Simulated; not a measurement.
## Property card for Co₃O₄

Co3O4:
```
CELL_PARAMETERS angstrom
      0.00000     3.98761     3.98761
      3.98761     0.00000     3.98761
      3.98761     3.98761     0.00000
ATOMIC_POSITIONS crystal
  Co 0.37500 0.87500 0.87500
  Co 0.87500 0.87500 0.87500
  Co 0.87500 0.87500 0.37500
  Co 0.87500 0.37500 0.87500
  Co 0.25000 0.25000 0.25000
  Co 0.50000 0.50000 0.50000
  O  0.63736 0.63736 0.08791
  O  0.11264 0.66209 0.11264
  O  0.08791 0.63736 0.63736
  O  0.11264 0.11264 0.11264
  O  0.63736 0.08791 0.63736
  O  0.11264 0.11264 0.66209
  O  0.63736 0.63736 0.63736
  O  0.66209 0.11264 0.11264
```
The run is spin-polarised; directions of the spins, atom by atom: 0 0 0 0 ↓ ↑ 0 0 0 0 0 0 0 0.

Space group Fd-3m (No. 227); conventional cell a = b = c = 7.975 Å, α = β = γ = 90.00°.

Method: plane-wave PAW PBEsol. The cell and atoms are relaxed at this level. Other levels are named where they apply.

Cell and energy:

```json
{
 "volume_per_atom": "9.06 Å³",
 "density": "6.31 g/cm³",
 "Formation energy from the elements (no fitted shifts)": "-1.03 eV/atom"
}
```

Electronic structure:

```json
{
  "band_gap": "0.20 eV (direct)",
  "valence_band_maximum": "at X",
  "conduction_band_minimum": "at X (3 equivalent valleys)",
  "electron_effective_mass": "0.16, 1.4, 1.4 mₑ (principal values)",
  "hole_effective_mass": "0.17, 11, 11 mₑ (principal values)"
}
```

Magnetism:

```json
{
 "magnetic_order": "antiferromagnetic",
 "net_moment": "0.00 μB per atom"
}
```

Mechanics:

```json
{
  "Bulk modulus (Birch–Murnaghan fit)": "235 GPa",
  "Pressure derivative B′": "4.6",
  "mechanical_stability": "stable (all eigenvalues of C positive)",
  "hill_bulk_and_shear_moduli": "236 and 82.4 GPa",
  "Young's modulus": "221 GPa",
  "Poisson's ratio": "0.34",
  "debye_temperature_from_the_elastic_constants": "580 K"
}
```

Phonons:

```json
{
  "Highest zone-centre frequency (without LO–TO term)": "642 cm⁻¹",
  "zone_centre_stability": "no imaginary mode at Γ"
}
```

The workflow started from a Materials Project entry (that database holds measured and hypothetical structures alike); the Crystallography Open Database files this formula in space group No. 227, but the cells were not matched. Its standing as an ambient phase is unchecked. The cell was relaxed with PBEsol under the symmetry of its start, as lowered by the spin order. Spin order of the final state: antiferromagnetic, chosen from 2 collinear starts compared on coarse meshes (ties went to the first, and starts can fall back to one state), not a proven ground state. No Hubbard U is applied. Point labels and valley counts follow the cell and symmetry of the run, lower than the named group. The references are the lowest solids computed at this level, not always the standard phases (solids in place of the gases).

Potentials: the later of the program's two PAW sets.
